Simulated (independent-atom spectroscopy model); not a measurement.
Model calculation of the refractive index n = 1 − δ + i β from Henke atomic scattering factors, independent atoms; the tables cover 30 eV to 30 keV.

The intended calculation: LaGeRu, density 7.811 g/cm³, photon energy 929.7 eV.

Problem. This was typed. What does the program do?

```yaml
formula: LaGeRu
density: 7.811   # g/cm3
photon_energy: 12   # eV
```

Solution. It refuses the input: photon energy outside the tables. The typed 12 eV is below 30 eV. The sound input gives δ = 1.002e-03 and β = 5.742e-04.
